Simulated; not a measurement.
# Ac3Au (antiAuCu3 structure)

The computed numbers are results of PBEsol, scalar-relativistic (no spin polarisation) in a plane-wave PAW code at 600 eV, Γ-centred 6×6×6 mesh, 0.05 eV Gaussian smearing. The datasets are the program's generated set soft_2.

```cif
data_structure
_symmetry_space_group_name_H-M 'P 1'
_symmetry_Int_Tables_number 1
_cell_length_a 5.1296
_cell_length_b 5.1296
_cell_length_c 5.1296
_cell_angle_alpha 90.000
_cell_angle_beta 90.000
_cell_angle_gamma 90.000
_cell_volume 134.97
loop_
_atom_site_label
_atom_site_type_symbol
_atom_site_fract_x
_atom_site_fract_y
_atom_site_fract_z
_atom_site_occupancy
Ac1 Ac 0.00000 0.50000 0.50000 1
Ac2 Ac 0.50000 0.50000 0.00000 1
Ac3 Ac 0.50000 0.00000 0.50000 1
Au1 Au 0.00000 0.00000 0.00000 1
```

The cell came from substitution into a structure type; no database entry of this phase was matched, which doesn't show that none exists.

The cell above was scaled in volume, its shape and atoms being fixed by the lattice's symmetry. Energies are counted from the cell above.

The cell is relaxed to zero pressure at this level.

```json
{"V (Å³/atom)": "32.39", "ΔE (meV/atom)": "7.2", "P (GPa)": "1.8"}
{"V (Å³/atom)": "33.07", "ΔE (meV/atom)": "1.7", "P (GPa)": "0.9"}
{"V (Å³/atom)": "33.74", "ΔE (meV/atom)": "0.0", "P (GPa)": "0.0"}
{"V (Å³/atom)": "34.42", "ΔE (meV/atom)": "1.6", "P (GPa)": "-0.8"}
{"V (Å³/atom)": "35.09", "ΔE (meV/atom)": "6.3", "P (GPa)": "-1.5"}
```

What do the points give for the equilibrium volume, the bulk modulus and its pressure derivative (third-order Birch–Murnaghan)?

V0 = 33.74 Å³/atom, B0 = 40 GPa, B0′ = 4.4.

B0·V0 = 40.0 GPa × 33.74 Å³ = 8.43 eV/atom sets the scale: near the minimum ΔE ≈ ½ B0 V0 x², with x = V/V0 − 1, and a pressure of 0.4 GPa squeezes the volume by about 1 %. At the ends of the curve: x = −4.0 % predicts 6.7 meV/atom and the run gives 7.2; x = +4.0 % predicts 6.8 meV/atom and the run gives 6.3. The lopsidedness is anharmonic: atoms resist being pushed together more than being pulled apart.

No spin–orbit coupling, a notable omission for heavy elements. The run is a metal.

Timing: 5 of the runs behind this (PBEsol single point; inputs of 4 atoms) took 8 to 24 s of wall time each (median 8.2 s), on 4 threads (processor not recorded). The program was a development build.
